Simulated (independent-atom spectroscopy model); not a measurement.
Model calculation of the specular X-ray reflectivity by Parratt recursion with Névot-Croce roughness and Henke factors; no beam divergence or background; θ is the grazing angle of incidence, not 2θ. Photon energy 10000 eV (λ = 1.2398 Å).

Q: A film of Nb₂O₅ lies on GaAs (density 5.32 g/cm³, roughness 0.63 nm). What thickness, density and surface roughness give this curve?

```tsv
θ (°)	log₁₀ R
0.07	-0.01
0.09	-0.01
0.11	-0.01
0.13	-0.02
0.15	-0.02
0.17	-0.03
0.19	-0.04
0.21	-0.05
0.23	-0.15
0.25	-0.52
0.27	-1.19
0.29	-1.13
0.31	-1.46
0.33	-1.71
0.35	-1.67
0.37	-1.85
0.39	-2.14
0.41	-2.15
0.43	-2.16
0.45	-2.37
0.47	-2.59
0.49	-2.55
0.51	-2.56
0.53	-2.76
0.55	-2.96
0.57	-2.93
0.59	-2.91
0.61	-3.07
0.63	-3.29
0.65	-3.29
0.67	-3.24
0.69	-3.35
0.71	-3.58
0.73	-3.63
0.75	-3.56
0.77	-3.61
0.79	-3.83
0.81	-3.96
0.83	-3.89
0.85	-3.88
0.87	-4.05
0.89	-4.26
0.91	-4.23
0.93	-4.16
0.95	-4.26
0.97	-4.50
0.99	-4.57
1.01	-4.47
1.03	-4.49
1.05	-4.69
1.07	-4.89
1.09	-4.81
1.11	-4.75
1.13	-4.88
1.15	-5.14
1.17	-5.17
1.19	-5.05
1.21	-5.10
1.23	-5.33
1.25	-5.52
```

A: The curve was made with thickness 39.1 nm, density 4.31 g/cm³ and roughness 0.77 nm. In a fit the fringe spacing fixes the thickness, the fringe contrast the density (the film is lighter than the substrate, whose critical angle can dominate), and the decay at high angle the roughness. Three successive clear minima on this grid, from 0.99° to 1.17°, give λ/(2Δsin θ) ≈ 39 nm without a refraction correction.
